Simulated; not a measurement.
A run. Input:

Input:
```yaml
crystal:
  lattice:
    - [1.7643631507, -6.7449596722, 0.0]
    - [1.7643631507, 6.7449596722, 0.0]
    - [0.0, 0.0, 3.565607783]
  atoms:
    - { symbol: Si, position: [0.9415253004, 0.0584746996, 0.75] }
    - { symbol: Si, position: [0.0584746996, 0.9415253004, 0.25] }
    - { symbol: Si, position: [0.2504626787, 0.7495373213, 0.75] }
    - { symbol: Si, position: [0.7495373213, 0.2504626787, 0.25] }
    - { symbol: Ti, position: [0.6029791396, 0.3970208604, 0.75] }
    - { symbol: Ti, position: [0.3970208604, 0.6029791396, 0.25] }
kpoints:
  mp_grid: { grid: [12, 12, 12] }
hamiltonian:
  xc: r2scan
  pseudopotentials: { kind: paw }
scf:
  occupations: { method: gaussian, width: 0.05 }
relax:
  f_tol: 0.002
  max_steps: 60
  cell: { stress_tol: 0.015 }
output: { eigenvalues: true }
```

Output (shortened):

```
Pseudopotential: Si, paw, valence charge 4
Pseudopotential: Ti, paw, valence charge 12
Functional definition: r2SCAN
Crystal: 6 atoms, lattice volume = 84.865 Å³
Basis set: ecut = 500 eV, 2175 PW (Γ), exchange–correlation on 216×216×108 points (64 copies of the dense FFT grid, shifted against one another)
Bands: 26, of which v1, the nominal top of the filled ones, is band 20 counted from 1 (19 counted from 0)
Symmetry: 8 space group operations
Space group: Cmcm (ITA 63), of the structure as read, at distance tolerance 4.4e-5 Å
k-points: 301 of 1728
SCF iter   1: F=—  HF=-7568.182611 eV  |F-HF|=—  |Δ(HF+E_count)|=         —  Δρ=8.72e-3  dr2=4.52e-2  dr2_τ=5.65e-2  ethr=1.77e-3  ⟨swp⟩=6.4  Hψ=40501  notcnv=0
preconditioner: auto → Kerker (q_TF=auto, 2.407 Å⁻¹)
SCF iter   2: F=—  HF=-7568.319823 eV  |F-HF|=—  |Δ(HF+E_count)|=   1.37e-1  Δρ=4.33e-3  dr2=1.40e-2  dr2_τ=7.58e-4  ethr=1.13e-4  ⟨swp⟩=2.1  Hψ=17488  notcnv=0  defer=477
SCF iter   3: F=—  HF=-7568.320939 eV  |F-HF|=—  |Δ(HF+E_count)|=   1.12e-3  Δρ=2.48e-3  dr2=4.41e-3  dr2_τ=6.87e-5  ethr=3.50e-5  ⟨swp⟩=1.0  Hψ=7355  notcnv=0  defer=477
SCF iter   4: F=—  HF=-7568.321343 eV  |F-HF|=—  |Δ(HF+E_count)|=   4.03e-4  Δρ=2.44e-4  dr2=4.24e-5  dr2_τ=1.38e-6  ethr=1.10e-5  ⟨swp⟩=2.1  Hψ=10901  notcnv=0  defer=477
SCF iter   5: F=—  HF=-7568.321312 eV  |F-HF|=—  |Δ(HF+E_count)|=   3.04e-5  Δρ=5.17e-5  dr2=2.59e-6  dr2_τ=7.91e-8  ethr=1.06e-7  ⟨swp⟩=2.5  Hψ=12357  notcnv=0  defer=477
SCF iter   6: F=—  HF=-7568.321313 eV  |F-HF|=—  |Δ(HF+E_count)|=   6.89e-7  Δρ=1.19e-5  dr2=1.40e-7  dr2_τ=3.89e-9  ethr=6.47e-9  ⟨swp⟩=2.0  Hψ=10720  notcnv=0  defer=477
SCF iter   7: F=-7568.321313 eV  HF=-7568.321313 eV  |F-HF|=1.21e-9  |Δ(HF+E_count)|=   6.63e-8  Δρ=3.01e-6  dr2=6.89e-9  dr2_τ=4.33e-10  ethr=2.50e-10  ⟨swp⟩=9.1  Hψ=33226  notcnv=0
SCF 1 converged in 7 iterations: F = -7568.321313 eV  dr2 = 6.89e-9
relax step   1: F+E_penalty+E_count = -7568.32131310 eV  Δ(F+E_penalty+E_count) = +0.000e0 eV  max|allowed force component| = 2.421e-2 eV/Å  Δτ_max = 0.0000 Å  P = +0.070 GPa  Ω = 84.865 Å³  (7 SCF iters, dr2 threshold 1.00e-7 eV, accepted)
Crystal: 6 atoms, lattice volume = 84.980 Å³
Basis set: ecut = 500 eV, 2167 PW (Γ), exchange–correlation on 216×216×108 points (64 copies of the dense FFT grid, shifted against one another)
iter 1 solved again at ethr=2.04e-6 eV; its pass at ethr=3.10e-3 eV (dr2=8.17e-4 eV) is discarded
SCF iter   1: F=—  HF=-7568.320860 eV  |F-HF|=—  |Δ(HF+E_count)|=         —  Δρ=5.08e-4  dr2=8.16e-4  dr2_τ=1.46e-3  ethr=2.04e-6  ⟨swp⟩=2.6  Hψ=38107  notcnv=0
preconditioner: auto → Kerker (q_TF=auto, 2.406 Å⁻¹)
SCF iter   2: F=—  HF=-7568.321589 eV  |F-HF|=—  |Δ(HF+E_count)|=   7.29e-4  Δρ=2.61e-4  dr2=2.41e-4  dr2_τ=3.07e-6  ethr=2.04e-6  ⟨swp⟩=2.4  Hψ=12681  notcnv=0
SCF iter   3: F=—  HF=-7568.321556 eV  |F-HF|=—  |Δ(HF+E_count)|=   3.26e-5  Δρ=1.46e-4  dr2=6.78e-5  dr2_τ=2.12e-6  ethr=6.04e-7  ⟨swp⟩=2.1  Hψ=9565  notcnv=0
SCF iter   4: F=—  HF=-7568.321502 eV  |F-HF|=—  |Δ(HF+E_count)|=   5.42e-5  Δρ=3.45e-5  dr2=1.21e-6  dr2_τ=4.68e-8  ethr=1.70e-7  ⟨swp⟩=2.0  Hψ=9778  notcnv=0
SCF iter   5: F=—  HF=-7568.321502 eV  |F-HF|=—  |Δ(HF+E_count)|=   1.49e-7  Δρ=1.78e-5  dr2=3.06e-7  dr2_τ=9.25e-9  ethr=3.56e-10  ⟨swp⟩=6.4  Hψ=33813  notcnv=0
SCF iter   6: F=-7568.321502 eV  HF=-7568.321502 eV  |F-HF|=3.39e-9  |Δ(HF+E_count)|=   9.07e-8  Δρ=4.04e-6  dr2=1.60e-8  dr2_τ=6.21e-10  ethr=3.56e-10  ⟨swp⟩=4.0  Hψ=24682  notcnv=0
SCF 2 converged in 6 iterations: F = -7568.321502 eV  dr2 = 1.60e-8
relax step   2: F+E_penalty+E_count = -7568.32150233 eV  Δ(F+E_penalty+E_count) = -1.892e-4 eV  max|allowed force component| = 1.038e-2 eV/Å  Δτ_max = 0.0033 Å  P = -0.013 GPa  Ω = 84.980 Å³  energy of the carried Pulay correction = -2.776e-5 eV  (6 SCF …
Crystal: 6 atoms, lattice volume = 84.970 Å³
iter 1 solved again at ethr=1.17e-7 eV; its pass at ethr=3.10e-3 eV (dr2=4.66e-5 eV) is discarded
SCF iter   1: F=—  HF=-7568.321526 eV  |F-HF|=—  |Δ(HF+E_count)|=         —  Δρ=1.13e-4  dr2=4.72e-5  dr2_τ=1.01e-4  ethr=1.17e-7  ⟨swp⟩=2.7  Hψ=38177  notcnv=0
preconditioner: auto → Kerker (q_TF=auto, 2.406 Å⁻¹)
SCF iter   2: F=—  HF=-7568.321585 eV  |F-HF|=—  |Δ(HF+E_count)|=   5.93e-5  Δρ=6.45e-5  dr2=1.83e-5  dr2_τ=6.91e-8  ethr=1.17e-7  ⟨swp⟩=2.4  Hψ=13014  notcnv=0
SCF iter   3: F=—  HF=-7568.321575 eV  |F-HF|=—  |Δ(HF+E_count)|=   1.03e-5  Δρ=3.47e-5  dr2=1.90e-6  dr2_τ=1.16e-7  ethr=4.57e-8  ⟨swp⟩=2.0  Hψ=10045  notcnv=0
SCF iter   4: F=—  HF=-7568.321530 eV  |F-HF|=—  |Δ(HF+E_count)|=   4.51e-5  Δρ=1.07e-5  dr2=8.32e-8  dr2_τ=4.29e-9  ethr=4.76e-9  ⟨swp⟩=2.2  Hψ=10544  notcnv=0
SCF iter   5: F=—  HF=-7568.321530 eV  |F-HF|=—  |Δ(HF+E_count)|=   5.61e-9  Δρ=5.80e-6  dr2=3.17e-8  dr2_τ=1.12e-9  ethr=2.08e-10  ⟨swp⟩=2.3  Hψ=10701  notcnv=0
SCF iter   6: F=-7568.321530 eV  HF=-7568.321530 eV  |F-HF|=2.70e-10  |Δ(HF+E_count)|=   5.34e-9  Δρ=1.09e-6  dr2=1.33e-9  dr2_τ=8.08e-11  ethr=1.68e-11  ⟨swp⟩=2.9  Hψ=28211  notcnv=0
SCF 3 converged in 6 iterations: F = -7568.321530 eV  dr2 = 1.33e-9
relax step   3: F+E_penalty+E_count = -7568.32153004 eV  Δ(F+E_penalty+E_count) = -2.771e-5 eV  max|allowed force component| = 1.654e-3 eV/Å  Δτ_max = 0.0011 Å  P = -0.009 GPa  Ω = 84.970 Å³  energy of the carried Pulay correction = -2.538e-5 eV  (6 SCF …
Crystal: 6 atoms, lattice volume = 84.962 Å³
iter 1 solved again at ethr=3.11e-9 eV; its pass at ethr=3.10e-3 eV (dr2=1.25e-6 eV) is discarded
SCF iter   1: F=—  HF=-7568.321533 eV  |F-HF|=—  |Δ(HF+E_count)|=         —  Δρ=3.01e-5  dr2=1.28e-6  dr2_τ=9.62e-7  ethr=3.11e-9  ⟨swp⟩=2.0  Hψ=39503  notcnv=0
preconditioner: auto → Kerker (q_TF=auto, 2.406 Å⁻¹)
SCF iter   2: F=—  HF=-7568.321534 eV  |F-HF|=—  |Δ(HF+E_count)|=   6.29e-7  Δρ=1.51e-5  dr2=3.04e-7  dr2_τ=8.63e-9  ethr=3.11e-9  ⟨swp⟩=2.8  Hψ=12641  notcnv=0
SCF iter   3: F=—  HF=-7568.321534 eV  |F-HF|=—  |Δ(HF+E_count)|=   5.46e-8  Δρ=8.35e-6  dr2=1.13e-7  dr2_τ=4.93e-9  ethr=7.61e-10  ⟨swp⟩=2.4  Hψ=11206  notcnv=0
SCF iter   4: F=—  HF=-7568.321534 eV  |F-HF|=—  |Δ(HF+E_count)|=   2.02e-8  Δρ=1.75e-6  dr2=3.64e-9  dr2_τ=1.55e-10  ethr=2.82e-10  ⟨swp⟩=2.0  Hψ=10143  notcnv=0
SCF iter   5: F=-7568.321534 eV  HF=-7568.321534 eV  |F-HF|=7.64e-11  |Δ(HF+E_count)|=  4.29e-10  Δρ=6.98e-7  dr2=3.63e-10  dr2_τ=1.24e-11  ethr=3.15e-12  ⟨swp⟩=4.0  Hψ=24704  notcnv=0
SCF 4 converged in 5 iterations: F = -7568.321534 eV  dr2 = 3.63e-10
relax step   4: F+E_penalty+E_count = -7568.32153362 eV  Δ(F+E_penalty+E_count) = -3.578e-6 eV  max|allowed force component| = 6.622e-4 eV/Å  Δτ_max = 0.0001 Å  P =  0.000 GPa  Ω = 84.962 Å³  energy of the carried Pulay correction = -2.347e-5 eV  (5 SCF …
Crystal: 6 atoms, lattice volume = 84.962 Å³
iter 1 solved again at ethr=6.53e-8 eV; its pass at ethr=3.10e-3 eV (dr2=2.61e-5 eV) is discarded
SCF iter   1: F=—  HF=-7568.321601 eV  |F-HF|=—  |Δ(HF+E_count)|=         —  Δρ=1.07e-5  dr2=2.96e-9  dr2_τ=9.85e-9  ethr=6.53e-8  ⟨swp⟩=3.1  Hψ=59279  notcnv=0
preconditioner: auto → Kerker (q_TF=auto, 2.406 Å⁻¹)
SCF iter   2: F=—  HF=-7568.321557 eV  |F-HF|=—  |Δ(HF+E_count)|=   4.41e-5  Δρ=5.43e-6  dr2=8.66e-10  dr2_τ=3.34e-9  ethr=7.41e-12  ⟨swp⟩=3.0  Hψ=16478  notcnv=0
SCF iter   3: F=—  HF=-7568.321557 eV  |F-HF|=—  |Δ(HF+E_count)|=   1.72e-7  Δρ=4.90e-7  dr2=1.35e-10  dr2_τ=2.00e-11  ethr=2.16e-12  ⟨swp⟩=2.0  Hψ=12018  notcnv=0
SCF iter   4: F=—  HF=-7568.321557 eV  |F-HF|=—  |Δ(HF+E_count)|=  5.26e-10  Δρ=1.32e-7  dr2=1.13e-11  dr2_τ=2.39e-12  ethr=1.00e-12  ⟨swp⟩=2.1  Hψ=9244  notcnv=0
SCF iter   5: F=-7568.321557 eV  HF=-7568.321557 eV  |F-HF|=2.00e-11  |Δ(HF+E_count)|=  9.09e-12  Δρ=8.30e-8  dr2=3.13e-12  dr2_τ=3.67e-13  ethr=1.00e-12  ⟨swp⟩=5.7  Hψ=33145  notcnv=0
SCF 5 converged in 5 iterations: F = -7568.321557 eV  dr2 = 3.13e-12
relax step   5: F+E_penalty+E_count = -7568.32155708 eV  Δ(F+E_penalty+E_count) = -2.347e-5 eV  max|allowed force component| = 6.586e-4 eV/Å  Δτ_max = 0.0000 Å  P = +0.000 GPa  Ω = 84.962 Å³  stress off target by 4.91e-3 GPa  SCF on the basis re-selected at …
basis re-selected at this cell: Δ(F+E_penalty+E_count) = -2.347e-5 eV, ΔP = +0.000 GPa vs the last step
the relaxation is at rest under the 8 symmetry operations that the run kept from its start: a minimum is not shown …
SCF converged after 5 iterations
Stability not checked: this state was not tested for a lower state beside it, because too few of the mixer's solves of this state at the end of the SCF gave a …
Free energy (F): -7568.321557 eV
Harris-Foulkes:  -7568.321557 eV  (|F-HF|=2.00e-11)
Internal energy: -7568.319681 eV  (E = F + TS)
E sigma→0 (E₀):  -7568.320619 eV
Entropy (-TS):   -0.001876 eV (-0.313 meV/atom)
Fermi energy:    13.032722 eV
--- Per-component energies (eV) ---
  E_band       = -254.379276
  E_kinetic    = 721.472192
  E_local      = -2059.245589  (includes V_loc(G=0)·N_el)
  E_nonlocal   = 113.416965
  E_hartree    = 895.812562
  E_xc         = -399.381811
  E_vxc        = -476.464455  (∫ρ·V_xc dr)
  E_paw        = -4192.413725  (= ΣΔE_a)
  E_vpaw       = -372.087942  (= ΣTr[D̂ρ^β])
  E_aug_tail   = 0.000218  (compensation charges beyond the density's cutoff)
  E_vtau       = 26.904187  (kinetic-family band-sum trace: ∫τ·v_τ [+ j·A + Jᵃ·Aᵃ] dr)
  E_ewald      = -2647.167847
  E_core_change = -0.812646  (= ΣΔE_core)
  E_smearing   = -0.001876  (= −TS)
  E_closure    =  0.000000  (closes the sum)
  Σ components = -7568.321557   (vs F -7568.321557, Δ=0.00e0)
  [band-id]    e_kinetic+e_local+e_nonlocal+2·e_hartree+e_vxc+e_vpaw+e_augmentation_tail+e_vtau = -254.379301   (vs E_band -254.379276, Δ=-2.56e-5)
--- Forces (eV/Å), atoms counted from 1 ---
  atom   1  Si     0.00000000    -0.00065856     0.00000000
  atom   2  Si     0.00000000     0.00065856     0.00000000
  atom   3  Si     0.00000000    -0.00009232     0.00000000
  atom   4  Si     0.00000000     0.00009232     0.00000000
  atom   5  Ti     0.00000000    -0.00053339     0.00000000
  atom   6  Ti     0.00000000     0.00053339     0.00000000
  max |Σ_I F_I| component: 4.21e-17 eV/Å
--- Stress (GPa, compression-positive) ---
        0.004915       0.000000       0.000000
        0.000000       0.000448       0.000000
        0.000000       0.000000      -0.004711
  P = ⅓ Tr σ = 0.0002 GPa (0.002 kbar)
--- Band table (eV; the first three rows and the last of 301) ---
  k-point 0: bands = ["-46.1909", "-46.1811", "-21.4977", "-21.4471", "-21.4413", "-21.4331", "-21.4137", "-21.4051", "-0.8328", "1.5279", "3.9506", "9.5234", "9.6961", "9.8909", "10.2232", "10.3563", "10.7633", "10.8092", "10.8479", "13.5092", "13.8891", …
  k-point 1: bands = ["-46.1904", "-46.1810", "-21.4964", "-21.4469", "-21.4464", "-21.4329", "-21.4179", "-21.4046", "-0.7454", "1.6015", "4.0306", "8.4556", "9.4038", "9.9405", "10.3362", "10.7419", "10.7571", "10.8254", "11.0869", "13.3196", "13.6513", …
  k-point 2: bands = ["-46.1892", "-46.1807", "-21.4934", "-21.4610", "-21.4446", "-21.4325", "-21.4287", "-21.4047", "-0.4850", "1.8217", "4.2541", "7.1681", "8.3648", "10.0797", "10.1690", "10.7335", "10.9027", "10.9776", "11.8220", "12.9363", "13.3894", …
  k-point 300: bands = ["-46.1820", "-46.1820", "-21.5121", "-21.5121", "-21.4338", "-21.4338", "-21.4266", "-21.4266", "2.5934", "2.5934", "3.2025", "3.2025", "9.2042", "9.2042", "9.4376", "9.4376", "10.8318", "10.8318", "12.0894", "12.0894", "13.6155", …
--- Relaxed structure (4 steps of the walk, 4 accepted, 1 SCFs on fresh bases) ---
  F+E_penalty+E_count = -7568.32155708 eV   max|allowed force component| = 6.586e-4 eV/Å   (the final SCF, on the basis selected at the relaxed cell)
  cell:  # Å, volume = 84.9622 Å³
    - [1.7634199715178656, -6.7569938916523675, 0.0]
    - [1.7634199715178656, 6.7569938916523675, 0.0]
    - [0.0, 0.0, 3.5652196131199516]
  atoms:
    - { symbol: Si, position: [0.9416326473402867, 0.05836735265971332, 0.7499999999999999] }
    - { symbol: Si, position: [0.05836735265971332, 0.9416326473402867, 0.25] }
    - { symbol: Si, position: [0.2502400849942366, 0.7497599150057632, 0.7499999999999999] }
    - { symbol: Si, position: [0.7497599150057632, 0.2502400849942366, 0.25] }
    - { symbol: Ti, position: [0.6031580676225381, 0.39684193237746174, 0.7499999999999999] }
    - { symbol: Ti, position: [0.39684193237746174, 0.6031580676225381, 0.25] }
```

Cost: about 9 core-minutes (a rough figure) on shared cores.

The r²SCAN relaxation kept the symmetry of its start. The run is not spin-polarised.

Potentials: the later of the program's two PAW sets.

The program is a plane-wave DFT code.
